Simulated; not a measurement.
Formation energies in the Pb–Te system, lowest calculated structure of each composition. Calculation: PBEsol (plane waves to 420 eV, PAW, scalar-relativistic). Element references, the lowest calculated here: Pb (Fm-3m), Te (P3₁21).

```json
[
 {"phase": "Pb", "x(Te)": "0.000", "space group": "Fm-3m", "E_f (eV/atom)": "0.00"},
 {"phase": "TePb", "x(Te)": "0.500", "space group": "Fm-3m", "E_f (eV/atom)": "-0.37"},
 {"phase": "Te2Pb", "x(Te)": "0.667", "space group": "P4₂/mnm", "E_f (eV/atom)": "0.15"},
 {"phase": "Te", "x(Te)": "1.000", "space group": "P3₁21", "E_f (eV/atom)": "0.00"}
]
```

Q: Construct the convex hull: which compounds lie on it, and how far above it are the others?

A: For Te2Pb a lower structure may exist, so the energies are upper bounds and are not judged. On the hull: TePb. Te2Pb 0.39 eV/atom above.

Q: Work out the energy of TePb against the hull of the other phases.

A: At x(Te) = 0.500 the tie line joins Pb and Te; the lever rule gives atom fractions 0.50 and 0.50. The mixture has E_f = 0.50 × (0.00) + 0.50 × (0.00) = 0.00 eV/atom, and TePb has -0.37. So TePb → Pb + Te costs 0.37 eV/atom: TePb is stable against it.

This is the hull of the energies calculated here, no anion corrections; phases that were not calculated are missing from it. Values are rounded to 0.01 eV/atom. Not shown to be the ambient phase of their composition (a lower form may be missing, and a cell relaxed within its start's symmetry can be a saddle point): Te2Pb (P4₂/mnm). Spin-orbit coupling is missing from these energies, which matters for elements this heavy. The compounds carry no spin polarisation.
